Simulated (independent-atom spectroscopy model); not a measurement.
Model calculation of the specular X-ray reflectivity by Parratt recursion with Névot-Croce roughness and Henke factors; no beam divergence or background; θ is the grazing angle of incidence, not 2θ. Photon energy 6930.3 eV (λ = 1.7890 Å).

Task: A film of B₄C lies on GaN (density 6.15 g/cm³, roughness 0.8 nm). What thickness, density and surface roughness give this curve?

```tsv
θ (°)	log₁₀ R
0.1	0.00
0.15	0.00
0.2	0.00
0.25	-0.01
0.3	-0.02
0.35	-0.07
0.4	-0.52
0.45	-1.13
0.5	-1.36
0.55	-1.57
0.6	-1.83
0.65	-2.16
0.7	-2.61
0.75	-3.23
0.8	-3.69
0.85	-3.34
0.9	-3.10
0.95	-3.02
1	-3.04
1.05	-3.16
1.1	-3.37
1.15	-3.69
1.2	-4.20
1.25	-5.30
1.3	-5.16
1.35	-4.44
1.4	-4.19
1.45	-4.10
1.5	-4.13
1.55	-4.24
1.6	-4.45
1.65	-4.77
1.7	-5.27
1.75	-5.92
1.8	-5.66
1.85	-5.27
1.9	-5.08
1.95	-5.03
2	-5.06
2.05	-5.17
2.1	-5.36
2.15	-5.62
2.2	-5.91
2.25	-6.10
2.3	-6.06
2.35	-5.95
2.4	-5.87
2.45	-5.86
2.5	-5.91
2.55	-6.01
```

Result: The curve was made with thickness 10.3 nm, density 2.16 g/cm³ and roughness 0.45 nm. In a fit the fringe spacing fixes the thickness, the fringe contrast the density (the film is lighter than the substrate, whose critical angle can dominate), and the decay at high angle the roughness. Three successive clear minima on this grid, from 1.25° to 2.25°, give λ/(2Δsin θ) ≈ 10 nm without a refraction correction.
